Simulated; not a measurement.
A run. Input:

Input:
```yaml
crystal:
  lattice:
    - [3.4451885234, 0.0, 0.0]
    - [-1.7225942617, 2.9836207821, 0.0]
    - [0.0, 0.0, 26.0]
  periodic: [true, true, false]
  atoms:
    - { symbol: Be, position: [0.6666666667, 0.3333333333, 0.5] }
    - { symbol: S, position: [0.3333333333, 0.6666666667, 0.5] }
kpoints:
  mp_grid: { grid: [12, 12, 1] }
hamiltonian:
  xc: r2scan
  dispersion: d4
  pseudopotentials: { kind: paw }
scf:
  occupations: { method: fixed }
output:
  optics: { e_range: [0.0, 10.0], de: 0.05, sigma: 0.1, bands: { spectra_wanted_up_to: 8 eV } }
```

Output (shortened):

```
output.optics: the spectra are integrated over the Brillouin zone by k·p interpolation around the k-points, where levels, occupations, output.optics.sigma and …
Pseudopotential: Be, paw, valence charge 2
Pseudopotential: S, paw, valence charge 6
Functional definition: r2SCAN
Crystal: 2 atoms, lattice volume = 267.258 Å³
Basis set: ecut = 500 eV, 6815 PW (Γ), exchange–correlation on 108×108×768 points (64 copies of the dense FFT grid, shifted against one another)
Bands: 8, of which v1, the nominal top of the filled ones, is band 4 counted from 1 (3 counted from 0)
Symmetry: 12 space group operations
Space group: P-6m2 (ITA 187), of the structure as read, at distance tolerance 6.4e-5 Å
k-points: 19 of 144 (time reversal used)
SCF iter   1: F=—  HF=-1001.128672 eV  |F-HF|=—  |Δ(HF+E_count)|=         —  Δρ=1.66e-3  dr2=1.13e-2  dr2_τ=2.96e-2  ethr=1.77e-3  ⟨swp⟩=6.9  Hψ=1311  notcnv=0  defer=37
preconditioner: auto → none
SCF iter   2: F=—  HF=-1001.184285 eV  |F-HF|=—  |Δ(HF+E_count)|=   5.56e-2  Δρ=1.02e-3  dr2=2.76e-3  dr2_τ=6.79e-5  ethr=1.42e-4  ⟨swp⟩=3.8  Hψ=502  notcnv=0  defer=38
SCF iter   3: F=—  HF=-1001.184748 eV  |F-HF|=—  |Δ(HF+E_count)|=   4.63e-4  Δρ=2.69e-4  dr2=2.12e-4  dr2_τ=2.36e-5  ethr=3.45e-5  ⟨swp⟩=3.2  Hψ=292  notcnv=0  defer=38
SCF iter   4: F=—  HF=-1001.184723 eV  |F-HF|=—  |Δ(HF+E_count)|=   2.47e-5  Δρ=4.42e-5  dr2=4.23e-6  dr2_τ=5.18e-7  ethr=2.65e-6  ⟨swp⟩=2.7  Hψ=294  notcnv=0  defer=38
SCF iter   5: F=—  HF=-1001.184725 eV  |F-HF|=—  |Δ(HF+E_count)|=   2.21e-6  Δρ=1.18e-5  dr2=1.89e-7  dr2_τ=8.28e-9  ethr=5.28e-8  ⟨swp⟩=3.0  Hψ=296  notcnv=0  defer=38
SCF iter   6: F=—  HF=-1001.184747 eV  |F-HF|=—  |Δ(HF+E_count)|=   2.17e-5  Δρ=1.85e-6  dr2=1.19e-8  dr2_τ=3.67e-10  ethr=2.36e-9  ⟨swp⟩=2.8  Hψ=290  notcnv=0  defer=38
SCF iter   7: F=—  HF=-1001.184747 eV  |F-HF|=—  |Δ(HF+E_count)|=   8.46e-9  Δρ=2.64e-7  dr2=2.21e-10  dr2_τ=1.36e-11  ethr=1.49e-10  ⟨swp⟩=2.7  Hψ=262  notcnv=0  defer=38
SCF iter   8: F=-1001.184747 eV  HF=-1001.184747 eV  |F-HF|=2.84e-12  |Δ(HF+E_count)|=  1.17e-10  Δρ=3.88e-8  dr2=4.14e-12  dr2_τ=2.63e-13  ethr=1.00e-12  ⟨swp⟩=12.4  Hψ=1560  notcnv=0
the search or the solves at the SCF's close seem to have found levels that the self-consistency loop had missed (the run counts 1) …
SCF 1 converged in 8 iterations: F = -1001.184747 eV  dr2 = 4.14e-12
NSCF: frozen V_eff on 19 k-points
Optics k sum: 0 of 19 k-points
Optics k sum: 1 of 19 k-points
Optics k sum: 2 of 19 k-points
Optics k sum: 3 of 19 k-points
Optics k sum: 4 of 19 k-points
Optics k sum: 5 of 19 k-points
Optics k sum: 6 of 19 k-points
Optics k sum: 7 of 19 k-points
Optics k sum: 8 of 19 k-points
Optics k sum: 9 of 19 k-points
Optics k sum: 10 of 19 k-points
Optics k sum: 11 of 19 k-points
Optics k sum: 12 of 19 k-points
Optics k sum: 13 of 19 k-points
Optics k sum: 14 of 19 k-points
Optics k sum: 15 of 19 k-points
Optics k sum: 16 of 19 k-points
Optics k sum: 17 of 19 k-points
Optics k sum: 18 of 19 k-points
Optics k sum: 19 of 19 k-points
Optics k sum: 0 of 19 k-points
Optics k sum: 1 of 19 k-points
Optics k sum: 2 of 19 k-points
Optics k sum: 3 of 19 k-points
Optics k sum: 4 of 19 k-points
Optics k sum: 5 of 19 k-points
Optics k sum: 6 of 19 k-points
Optics k sum: 7 of 19 k-points
Optics k sum: 8 of 19 k-points
Optics k sum: 9 of 19 k-points
Optics k sum: 10 of 19 k-points
Optics k sum: 11 of 19 k-points
Optics k sum: 12 of 19 k-points
Optics k sum: 13 of 19 k-points
Optics k sum: 14 of 19 k-points
Optics k sum: 15 of 19 k-points
Optics k sum: 16 of 19 k-points
Optics k sum: 17 of 19 k-points
Optics k sum: 18 of 19 k-points
Optics k sum: 19 of 19 k-points
NSCF: frozen V_eff on 1 k-points
NSCF: frozen V_eff on 1 k-points
NSCF: frozen V_eff on 1 k-points
output.optics: what the bands over the 14 summed would add to eps1, eps2 and the energy-loss function is held between a lower and an upper bound (13 Lanczos …
SCF converged after 8 iterations
Free energy (F): -1001.184747 eV
Harris-Foulkes:  -1001.184747 eV  (|F-HF|=2.84e-12)
Internal energy: -1001.184747 eV  (E = F + TS)
E sigma→0 (E₀):  -1001.184747 eV
Fermi energy:    -6.689008 eV
--- Per-component energies (eV) ---
  E_band       = -90.076315
  E_kinetic    = 126.766954
  E_local      = -3429.473481  (includes V_loc(G=0)·N_el)
  E_nonlocal   = 32.597880
  E_hartree    = 1648.733937
  E_xc         = -110.311505
  E_vxc        = -116.575492  (∫ρ·V_xc dr)
  E_paw        = -670.531582  (= ΣΔE_a)
  E_vpaw       = -6.503086  (= ΣTr[D̂ρ^β])
  E_aug_tail   = 0.000001  (compensation charges beyond the density's cutoff)
  E_vtau       = 5.643014  (kinetic-family band-sum trace: ∫τ·v_τ [+ j·A + Jᵃ·Aᵃ] dr)
  E_ewald      = 1401.226587
  E_disp       = -0.071744  (pairwise vdW)
  E_core_change = -0.121794  (= ΣΔE_core)
  E_smearing   =  0.000000  (= −TS)
  E_closure    = 0.000000  (closes the sum)
  Σ components = -1001.184747   (vs F -1001.184747, Δ=0.00e0)
  [band-id]    e_kinetic+e_local+e_nonlocal+2·e_hartree+e_vxc+e_vpaw+e_augmentation_tail+e_vtau = -90.076335   (vs E_band -90.076315, Δ=-2.02e-5)
--- Band table (eV; the first three rows and the last of 19) ---
  k-point 0: bands = ["-19.4122", "-8.7948", "-7.2239", "-7.2239", "-0.9954 (-0.9955°)", "0.0341 (-0.0182°)", "0.3668", "0.4887"]
  k-point 1: bands = ["-19.3532", "-8.7090", "-7.5899", "-7.3559", "-0.8390 (-0.8391°)", "0.1408 (0.0936°)", "0.3367", "0.5544"]
  k-point 2: bands = ["-19.1841", "-8.4690", "-8.4588", "-7.6802", "-0.5075 (-0.5076°)", "0.2375 (0.2359°)", "0.4323", "0.9177"]
  k-point 18: bands = ["-18.1394", "-10.6285", "-10.4903", "-6.6890", "-1.4399", "1.9659", "3.5779", "3.6968"]
  ° read free of the cell's end (the report's vacuum.weakly_bound_levels)
```

Cost: about 80 core-seconds (a rough figure) on shared cores.

A constructed layer: a layer type filled with these elements; whether it has been made was not checked. It is flat by the symmetry kept. The r²SCAN+D4 relaxation kept the symmetry of its start; its stability against distortions is not shown here.

Potentials: the later of the program's two PAW sets.

The program is a plane-wave DFT code.
